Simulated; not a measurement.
Ta2SiB2:
```yaml
crystal:
  lattice:
    - [3.13434, 0.00000, 0.00000]
    - [-1.56717, 2.71442, 0.00000]
    - [0.00000, 0.00000, 6.91540]
  atoms:
    - { symbol: Ta, position: [0.33333, 0.66667, 0.72698] }
    - { symbol: Ta, position: [0.33333, 0.66667, 0.27302] }
    - { symbol: Si, position: [0.00000, 0.00000, 0.00000] }
    - { symbol: B, position: [0.00000, 0.00000, 0.50000] }
    - { symbol: B, position: [0.66667, 0.33333, 0.50000] }
```

Relaxed with PBEsol. Special points in fractions of this cell's reciprocal vectors: Γ (0.000, 0.000, 0.000); M (0.500, 0.000, 0.000); K (0.333, 0.333, 0.000); A (0.000, 0.000, 0.500); L (0.500, 0.000, 0.500); H (0.333, 0.333, 0.500).

Task: List the band energies nearest the Fermi level at these points for plane-wave PAW PBEsol.

Result: In eV from the Fermi level; about four levels below and three above (degenerate sets whole), none deeper than 8.9 eV; points with the same levels are listed once.

| k | below | above |
|---|---|---|
| Γ | -0.76 -0.76 -0.24 -0.24 | 1.81 2.13 2.13 |
| M | -4.83 -4.08 -3.49 -2.04 | 0.66 1.35 2.57 |
| K | -3.62 -3.23 -2.83 -0.93 | 1.40 1.40 2.61 |
| A | -0.54 -0.54 -0.45 -0.45 | 0.76 1.59 1.59 |
| L | -3.67 -3.64 -2.09 -0.44 | 1.28 2.77 3.43 |
| H | -3.66 -3.64 -3.44 -1.42 | 2.02 3.50 3.54 |

Space group P-6m2. The start of the workflow was typed in or built on a structure type; neither database checked (COD, Materials Project) lists it. Whether it is the stable phase at ambient conditions was not checked. The PBEsol relaxation kept the symmetry of its start; its stability against distortions is not shown here. The run is not spin-polarised. Spin–orbit coupling is left out wherever it is not named.

Potentials: the earlier of the program's two PAW sets. The files were generated under PBE; for other functionals the program regenerates the frozen cores, and for LDA and PBEsol the local potential too.
